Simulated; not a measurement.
A run. Input:

Input:
```yaml
crystal:
  lattice:
    - [2.2123731014, -3.7461819022, 0.0]
    - [2.2123731014, 3.7461819022, 0.0]
    - [0.0, 0.0, 4.4334063058]
  atoms:
    - { symbol: Ga, position: [0.6559348781, 0.3440651219, 0.4152895531] }
    - { symbol: Ga, position: [0.3440651219, 0.6559348781, 0.5847104469] }
    - { symbol: Ga, position: [0.8440651219, 0.1559348781, 0.9152895531] }
    - { symbol: Ga, position: [0.1559348781, 0.8440651219, 0.0847104469] }
kpoints:
  mp_grid: { grid: [11, 11, 9] }
  band_path:
    path:
      - [[0.0, 0.0, 0.0], [-0.5, 0.5, 0.0], [-0.3371924789, 0.6628075211, 0.0]]  # Γ-Y-C_0
      - [[0.3371924789, 0.3371924789, 0.0], [0.0, 0.0, 0.0], [0.0, 0.0, 0.5], [0.3371924789, 0.3371924789, 0.5]]  # Σ_0-Γ-Z-A_0
      - [[-0.3371924789, 0.6628075211, 0.5], [-0.5, 0.5, 0.5], [-0.5, 0.5, 0.0]]  # E_0-T-Y
      - [[0.0, 0.0, 0.0], [0.0, 0.5, 0.0], [0.0, 0.5, 0.5], [0.0, 0.0, 0.5], [-0.5, 0.5, 0.5]]  # Γ-S-R-Z-T
    npoints: 10
basis: { xc_grid: 2 }
hamiltonian:
  xc: lda
  pseudopotentials: { paw: { folder: ./paw }, kind: paw }
scf:
  n_extra_bands: 8
  convergence: { dr2_threshold: 0.0000000001 }
  occupations: { method: gaussian, width: 0.1 }
checkpoint: { write: metal.run }
output:
  forces: true
  stress: true
  eigenvalues: true
  cutoff_correction: 700 eV
  dos:
    e_range: [-15.0, 12.0]
    de: 0.05
    nscf_kmesh: { grid: [16, 16, 14] }
    projected: { site_lists: { cell: [Ga] } }
```

Output (shortened):

```
Pseudopotential: Ga, paw, valence charge 13
Functional definition: SPW92
Crystal: 4 atoms, lattice volume = 73.488 Å³
Basis set: ecut = 420 eV, 1477 PW (Γ), exchange–correlation on 60×60×60 points (8 copies of the dense FFT grid, shifted against one another)
Bands: 34, of which v1, the nominal top of the filled ones, is band 26 counted from 1 (25 counted from 0)
Symmetry: 8 space group operations
Space group: Cmce (ITA 64), of the structure as read, at distance tolerance 4.2e-5 Å
k-points: 180 of 1089
SCF iter   1: F=—  HF=-14828.016354 eV  |F-HF|=—  |Δ(HF+E_count)|=         —  Δρ=2.90e-2  dr2=4.28e-1  ethr=3.10e-3  ⟨swp⟩=5.6  Hψ=23015  notcnv=0  defer=25
preconditioner: auto → Kerker (q_TF=auto, 2.575 Å⁻¹)
SCF iter   2: F=—  HF=-14827.942185 eV  |F-HF|=—  |Δ(HF+E_count)|=   7.42e-2  Δρ=2.01e-2  dr2=1.65e-1  ethr=8.24e-4  ⟨swp⟩=2.0  Hψ=12892  notcnv=0  defer=421
SCF iter   3: F=—  HF=-14827.951772 eV  |F-HF|=—  |Δ(HF+E_count)|=   9.59e-3  Δρ=7.69e-3  dr2=3.73e-2  ethr=3.17e-4  ⟨swp⟩=2.9  Hψ=10013  notcnv=0  defer=421
SCF iter   4: F=—  HF=-14827.942847 eV  |F-HF|=—  |Δ(HF+E_count)|=   8.93e-3  Δρ=1.91e-3  dr2=4.33e-3  ethr=7.18e-5  ⟨swp⟩=2.0  Hψ=11398  notcnv=0  defer=421
SCF iter   5: F=—  HF=-14827.941976 eV  |F-HF|=—  |Δ(HF+E_count)|=   8.71e-4  Δρ=7.78e-4  dr2=3.87e-4  ethr=8.33e-6  ⟨swp⟩=2.0  Hψ=10387  notcnv=0  defer=421
SCF iter   6: F=—  HF=-14827.941928 eV  |F-HF|=—  |Δ(HF+E_count)|=   4.76e-5  Δρ=2.49e-4  dr2=3.52e-5  ethr=7.43e-7  ⟨swp⟩=2.0  Hψ=10155  notcnv=0  defer=421
SCF iter   7: F=—  HF=-14827.941918 eV  |F-HF|=—  |Δ(HF+E_count)|=   9.84e-6  Δρ=5.25e-5  dr2=1.08e-6  ethr=6.76e-8  ⟨swp⟩=2.0  Hψ=10386  notcnv=0  defer=421
SCF iter   8: F=—  HF=-14827.941920 eV  |F-HF|=—  |Δ(HF+E_count)|=   1.16e-6  Δρ=1.32e-5  dr2=7.92e-8  ethr=2.07e-9  ⟨swp⟩=2.0  Hψ=10155  notcnv=0  defer=421
SCF iter  11: F=-14827.941920 eV  HF=-14827.941920 eV  |F-HF|=1.82e-12  |Δ(HF+E_count)|=  1.82e-12  Δρ=8.53e-8  dr2=5.00e-12  ethr=1.00e-12  ⟨swp⟩=8.6  Hψ=25180  notcnv=0
SCF 1 converged in 11 iterations: F = -14827.941920 eV  dr2 = 5.00e-12
NSCF: frozen V_eff on 114 k-points
NSCF: frozen V_eff on 584 k-points
SCF converged after 11 iterations
Free energy (F): -14827.941920 eV
Harris-Foulkes:  -14827.941920 eV  (|F-HF|=1.82e-12)
Internal energy: -14827.937199 eV  (E = F + TS)
E sigma→0 (E₀):  -14827.939559 eV
Entropy (-TS):   -0.004720 eV (-1.180 meV/atom)
Estimated correction to a cutoff of 700 eV: -0.003797 eV
Fermi energy:    9.496819 eV
--- Per-component energies (eV) ---
  E_band       = -162.062420
  E_kinetic    = 451.027502
  E_local      = -5346.367386  (includes V_loc(G=0)·N_el)
  E_nonlocal   = -375.188172
  E_hartree    = 3475.856095
  E_xc         = -255.871293
  E_vxc        = -229.934098  (∫ρ·V_xc dr)
  E_paw        = -7647.138938  (= ΣΔE_a)
  E_vpaw       = -1613.311529  (= ΣTr[D̂ρ^β])
  E_aug_tail   = -0.000927  (compensation charges beyond the density's cutoff)
  E_ewald      = -5137.168005
  E_core_change = 6.913925  (= ΣΔE_core)
  E_smearing   = -0.004720  (= −TS)
  E_closure    = 0.000000  (closes the sum)
  Σ components = -14827.941920   (vs F -14827.941920, Δ=0.00e0)
  [band-id]    e_kinetic+e_local+e_nonlocal+2·e_hartree+e_vxc+e_vpaw+e_augmentation_tail = -162.062421   (vs E_band -162.062420, Δ=-1.71e-7)
--- Forces (eV/Å), atoms counted from 1 ---
  atom   1  Ga     0.00000000     0.00010348     0.00025783
  atom   2  Ga     0.00000000    -0.00010348    -0.00025783
  atom   3  Ga     0.00000000    -0.00010348     0.00025783
  atom   4  Ga     0.00000000     0.00010348    -0.00025783
  max |Σ_I F_I| component: 3.47e-18 eV/Å
--- Stress (GPa, compression-positive) ---
        0.000392       0.000000       0.000000
        0.000000       0.000601       0.000000
        0.000000       0.000000      -0.001716
  P = ⅓ Tr σ = -0.0002 GPa (-0.002 kbar)
--- Band table (eV; the first three rows and the last of 180) ---
  k-point 0: bands = ["-5.7773", "-5.7673", "-5.7296", "-5.7116", "-5.6873", "-5.6623", "-5.5908", "-5.5296", "-5.5047", "-5.4875", "-5.4698", "-5.4659", "-5.4487", "-5.4051", "-5.3772", "-5.3228", "-5.2610", "-5.2517", "-5.2137", "-5.1291", "-1.9903", …
  k-point 1: bands = ["-5.7749", "-5.7702", "-5.7225", "-5.7183", "-5.6873", "-5.6568", "-5.5937", "-5.5593", "-5.4914", "-5.4875", "-5.4755", "-5.4619", "-5.4343", "-5.3965", "-5.3918", "-5.3093", "-5.2608", "-5.2507", "-5.2152", "-5.1334", "-1.8942", …
  k-point 2: bands = ["-5.7798", "-5.7496", "-5.7312", "-5.7240", "-5.6866", "-5.6523", "-5.5952", "-5.5764", "-5.5253", "-5.5239", "-5.4414", "-5.4354", "-5.4187", "-5.3931", "-5.3921", "-5.2865", "-5.2595", "-5.2495", "-5.2199", "-5.1469", "-1.6058", …
  k-point 179: bands = ["-5.8080", "-5.7841", "-5.7119", "-5.7016", "-5.7005", "-5.6834", "-5.6414", "-5.6124", "-5.5263", "-5.4867", "-5.4180", "-5.4116", "-5.3667", "-5.3549", "-5.3504", "-5.3265", "-5.2566", "-5.2415", "-5.2088", "-5.1889", "1.2374", …
```

Cost: roughly 100 core-seconds on shared cores.

The cell was relaxed with LDA under the symmetry of its start; of distortions, only those at the zone centre were tested. Spin–orbit coupling is left out wherever it is not named.

Potentials: the earlier of the program's two PAW sets. The files were generated under PBE; for other functionals the program regenerates the frozen cores, and for LDA and PBEsol the local potential too.

The program is a plane-wave DFT code.
